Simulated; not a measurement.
Input:

Input:
```yaml
crystal:
  lattice:
    - [3.9681871203, 0.0, 0.0]
    - [0.0, 3.9681871203, 0.0]
    - [0.0, 0.0, 3.9384891506]
  atoms:
    - { symbol: La, position: [0.5, 0.5, 0.5] }
    - { symbol: Ti, position: [0.0, 0.0, 0.0] }
    - { symbol: O, position: [0.5, 0.0, 0.0] }
    - { symbol: O, position: [0.0, 0.5, 0.0] }
    - { symbol: F, position: [0.0, 0.0, 0.5] }
kpoints:
  mp_grid: { grid: [8, 8, 8] }
  band_path:
    path:
      - [[0.0, 0.0, 0.0], [0.0, 0.5, 0.0], [0.5, 0.5, 0.0], [0.0, 0.0, 0.0], [0.0, 0.0, 0.5], [0.0, 0.5, 0.5], [0.5, 0.5, 0.5], [0.0, 0.0, 0.5]]  # Γ-X-M-Γ-Z-R-A-Z
      - [[0.0, 0.5, 0.0], [0.0, 0.5, 0.5]]  # X-R
      - [[0.5, 0.5, 0.0], [0.5, 0.5, 0.5]]  # M-A
    npoints: 8
basis: { ecutwfc: 600, xc_grid: 2 }
hamiltonian:
  xc: pbesol
  pseudopotentials: { paw: { folder: ./paw }, kind: paw_fr }
magnetization: { noncollinear: true, spin_orbit: true }
scf:
  n_extra_bands: 12
  convergence: { dr2_threshold: 0.0000000001 }
  occupations: { method: gaussian, width: 0.05 }
output: { eigenvalues: true }
```

Output (shortened):

```
Pseudopotential: La, paw, valence charge 11
Pseudopotential: Ti, paw, valence charge 12
Pseudopotential: O, paw, valence charge 6
Pseudopotential: F, paw, valence charge 7
Functional definition: PBEsol
non-collinear run that drives no moment, with spin-orbit …
Crystal: 5 atoms, lattice volume = 62.017 Å³
Basis set: ecut = 600 eV, 2103 PW (Γ), exchange–correlation on 64×64×64 points (8 copies of the dense FFT grid, shifted against one another)
Bands: 54, of which v1, the nominal top of the filled ones, is band 42 counted from 1 (41 counted from 0)
Symmetry: 16 space group operations + 16 with time reversal
k-points: 75 of 512
Projection manifold: j_resolved (fully-relativistic pseudo-atomic orbitals)
SCF iter   1: F=—  HF=-10577.255598 eV  |F-HF|=—  |Δ(HF+E_count)|=         —  Δρ=2.76e-1  dr2=5.39e1  dr2_m=0.00e0 (ungated)  ethr=3.10e-3  |M|=0.00e0 ∫|m|=0.00e0 μB  |m|>n=0.0e0 m-floor=0.0e0 τ_xc=0.0e0  β_m=0.30  ⟨swp⟩=4.8  Hψ=8990  notcnv=0
preconditioner: auto → Kerker (q_TF=auto, 2.557 Å⁻¹)
spin=Noncollinear: Kerker preconditioning applied to the charge; magnetization (m_x, m_y, m_z) channels mix plain (no charge-response kernel on spin).
SCF iter   2: F=—  HF=-10570.935682 eV  |F-HF|=—  |Δ(HF+E_count)|=    6.32e0  Δρ=8.07e-2  dr2=6.57e0  dr2_m=0.00e0 (ungated)  ethr=3.10e-3  |M|=0.00e0 ∫|m|=0.00e0 μB  |m|>n=0.0e0 m-floor=0.0e0 τ_xc=0.0e0  β_m=0.30  ⟨swp⟩=8.8  Hψ=7156  notcnv=0  defer=198
SCF iter   3: F=—  HF=-10570.105893 eV  |F-HF|=—  |Δ(HF+E_count)|=   8.30e-1  Δρ=3.96e-2  dr2=1.61e0  dr2_m=0.00e0 (ungated)  ethr=3.10e-3  |M|=0.00e0 ∫|m|=0.00e0 μB  |m|>n=0.0e0 m-floor=0.0e0 τ_xc=0.0e0  β_m=0.39  ⟨swp⟩=5.0  Hψ=4093  notcnv=0  defer=446
SCF iter   4: F=—  HF=-10569.895632 eV  |F-HF|=—  |Δ(HF+E_count)|=   2.10e-1  Δρ=2.56e-2  dr2=6.97e-1  dr2_m=0.00e0 (ungated)  ethr=3.10e-3  |M|=0.00e0 ∫|m|=0.00e0 μB  |m|>n=0.0e0 m-floor=0.0e0 τ_xc=0.0e0  β_m=0.64  ⟨swp⟩=3.8  Hψ=3206  notcnv=0  defer=420
SCF iter   5: F=—  HF=-10569.680030 eV  |F-HF|=—  |Δ(HF+E_count)|=   2.16e-1  Δρ=8.68e-3  dr2=8.45e-2  dr2_m=0.00e0 (ungated)  ethr=1.66e-3  |M|=0.00e0 ∫|m|=0.00e0 μB  |m|>n=0.0e0 m-floor=0.0e0 τ_xc=0.0e0  β_m=0.64  ⟨swp⟩=4.4  Hψ=3672  notcnv=0  defer=416
SCF iter   6: F=—  HF=-10569.660427 eV  |F-HF|=—  |Δ(HF+E_count)|=   1.96e-2  Δρ=4.79e-3  dr2=1.45e-2  dr2_m=0.00e0 (ungated)  ethr=2.01e-4  |M|=0.00e0 ∫|m|=0.00e0 μB  |m|>n=0.0e0 m-floor=0.0e0 τ_xc=0.0e0  β_m=0.82  ⟨swp⟩=4.0  Hψ=3591  notcnv=0  defer=430
SCF iter   7: F=—  HF=-10569.660735 eV  |F-HF|=—  |Δ(HF+E_count)|=   3.07e-4  Δρ=1.60e-3  dr2=1.36e-3  dr2_m=0.00e0 (ungated)  ethr=3.46e-5  |M|=0.00e0 ∫|m|=0.00e0 μB  |m|>n=0.0e0 m-floor=0.0e0 τ_xc=0.0e0  β_m=0.82  ⟨swp⟩=3.7  Hψ=3397  notcnv=0  defer=424
SCF iter   8: F=—  HF=-10569.660553 eV  |F-HF|=—  |Δ(HF+E_count)|=   1.82e-4  Δρ=4.13e-4  dr2=1.01e-4  dr2_m=0.00e0 (ungated)  ethr=3.23e-6  |M|=0.00e0 ∫|m|=0.00e0 μB  |m|>n=0.0e0 m-floor=0.0e0 τ_xc=0.0e0  β_m=0.82  ⟨swp⟩=3.1  Hψ=3376  notcnv=0  defer=416
SCF iter  15: F=-10569.660629 eV  HF=-10569.660629 eV  |F-HF|=4.37e-11  |Δ(HF+E_count)|=  2.00e-11  Δρ=2.95e-7  dr2=8.54e-11  dr2_m=0.00e0 (ungated)  ethr=1.00e-12  |M|=0.00e0 ∫|m|=0.00e0 μB  |m|>n=0.0e0 m-floor=0.0e0 τ_xc=0.0e0  ⟨swp⟩=15.1  Hψ=12673  notcnv=0…
SCF 1 converged in 15 iterations: F = -10569.660629 eV  dr2 = 8.54e-11
NSCF: frozen V_eff on 75 k-points
SCF converged after 15 iterations
Magnetization: |M| = 0.0000 μB,  M = (+0.0000, +0.0000, +0.0000) μB
Absolute magnetization: 0.0000 μB (∫|m|)
  site 0: m = (+0.0000, +0.0000, +0.0000) μB, |m| = 0.0000 μB  (R = 1.15 Å)
  site 1: m = (+0.0000, +0.0000, +0.0000) μB, |m| = 0.0000 μB  (R = 0.81 Å)
  site 2: m = (+0.0000, +0.0000, +0.0000) μB, |m| = 0.0000 μB  (R = 0.82 Å)
  site 3: m = (+0.0000, +0.0000, +0.0000) μB, |m| = 0.0000 μB  (R = 0.82 Å)
  site 4: m = (+0.0000, +0.0000, +0.0000) μB, |m| = 0.0000 μB  (R = 0.81 Å)
Free energy (F): -10569.660629 eV
Harris-Foulkes:  -10569.660629 eV  (|F-HF|=4.37e-11)
Internal energy: -10569.655835 eV  (E = F + TS)
E sigma→0 (E₀):  -10569.658232 eV
Entropy (-TS):   -0.004794 eV (-0.959 meV/atom)
Fermi energy:    15.258521 eV
--- Per-component energies (eV) ---
  E_band       = -126.855734
  E_kinetic    = 998.551203
  E_local      = -2358.004819  (includes V_loc(G=0)·N_el)
  E_nonlocal   = 354.934306
  E_hartree    = 931.177620
  E_xc         = -473.053796
  E_vxc        = -567.893452  (∫ρ·V_xc dr)
  E_paw        = -6870.317403  (= ΣΔE_a)
  E_vpaw       = -416.798532  (= ΣTr[D̂ρ^β])
  E_aug_tail   = 0.000526  (compensation charges beyond the density's cutoff)
  E_ewald      = -3153.366460
  E_core_change = 0.422989  (= ΣΔE_core)
  E_smearing   = -0.004794  (= −TS)
  E_closure    =  0.000000  (closes the sum)
  Σ components = -10569.660629   (vs F -10569.660629, Δ=0.00e0)
  [band-id]    e_kinetic+e_local+e_nonlocal+2·e_hartree+e_vxc+e_vpaw+e_augmentation_tail = -126.855528   (vs E_band -126.855734, Δ=2.06e-4)
--- Band table (eV; the first three rows and the last of 75) ---
  k-point 0: bands = ["-42.5816", "-42.5816", "-19.5453", "-19.5453", "-18.9395", "-18.9395", "-18.8492", "-18.8492", "-18.8359", "-18.8359", "-12.8502", "-12.8502", "-5.3790", "-5.3790", "-4.8115", "-4.8115", "-4.2077", "-4.2077", "-1.8833", "-1.8833", …
  k-point 1: bands = ["-42.5811", "-42.5811", "-19.5693", "-19.5693", "-18.9902", "-18.9902", "-18.8353", "-18.8353", "-18.8089", "-18.8089", "-12.7505", "-12.7505", "-5.5348", "-5.5348", "-4.8044", "-4.8044", "-4.1248", "-4.1248", "-1.8691", "-1.8691", …
  k-point 2: bands = ["-42.5800", "-42.5800", "-19.6328", "-19.6328", "-19.0570", "-19.0570", "-18.8336", "-18.8336", "-18.7580", "-18.7580", "-12.5097", "-12.5097", "-5.8427", "-5.8427", "-4.7873", "-4.7873", "-3.9857", "-3.9857", "-1.8344", "-1.8344", …
  k-point 74: bands = ["-42.5763", "-42.5763", "-19.7182", "-19.7182", "-19.1191", "-19.1191", "-18.9137", "-18.9137", "-18.6939", "-18.6939", "-12.1989", "-12.1989", "-4.5843", "-4.5843", "-4.5169", "-4.5169", "-4.4937", "-4.4937", "-2.4487", "-2.4487", …
```

Cost: very roughly 2.3 core-minutes on shared cores.

Space group P4/mmm. The start of the workflow was typed in or built on a structure type; neither database checked (COD, Materials Project) lists it. Its standing as an ambient phase is unchecked. Symmetry was held in the PBEsol relaxation. At this level the phase is dynamically unstable (imaginary phonons). No spin polarisation was allowed.

Potentials: the earlier of the program's two PAW sets. The files were generated under PBE; for other functionals the program regenerates the frozen cores, and for LDA and PBEsol the local potential too.

The program is a plane-wave DFT code.
